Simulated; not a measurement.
C as a nine-layer (9R) stacking polytype of diamond, every atom fourfold bonded (not rhombohedral graphite), in space group R-3m (No. 166; C on 6c, C on 6c, C on 6c) at seven volumes, the unnamed program at the PBEsol level (PAW), shape and atoms relaxed at each. One row is withheld.

| V (Å³/atom) | P (GPa) | gap on the k-mesh (eV) |
|---|---|---|
| 5.113 | 50.44 | 4.30 |
| 5.281 | ? | ? |
| 5.450 | 14.51 | 4.42 |
| 5.618 | 0.00 | 4.39 |
| 5.787 | -12.60 | 4.32 |
| 5.955 | -23.56 | 4.25 |
| 6.124 | -33.07 | 4.17 |

### Question
Fit the shown pressures and predict the withheld one.

### Answer
P = (3/2)B₀(x^(7/2) − x^(5/2))[1 + (3/4)(B′ − 4)(x − 1)] with x = (V₀/V)^(2/3). Least squares on the six rows gives V₀ = 5.618 Å³/atom, B₀ = 450 GPa, B′ = 3.68. At V = 5.281, x = 1.0421 and P = 31.19 GPa. The run itself gave 31.20 GPa.

### Question
Do the same for the gap.

### Answer
A parabola in y = ln(V/V₀) gives E_g = 4.39 + (-1.0)y + (-19)y² eV; at y = -0.0619 that is 4.37 eV. The run gave 4.36 eV. The gap turns rather sharply from rising to falling near V₀, so the parabola is only a rough interpolation.

The start of the workflow was typed in or built on a structure type; the Crystallography Open Database files this formula in space group No. 166, but the cells were not matched. It is not the phase usual at ambient conditions (space group No. 194, 227). Symmetry was held in the PBEsol relaxation; of distortions, only those at the zone centre were tested.

Potentials: the earlier of the program's two PAW sets. The files were generated under PBE; for other functionals the program regenerates the frozen cores, and for LDA and PBEsol the local potential too.
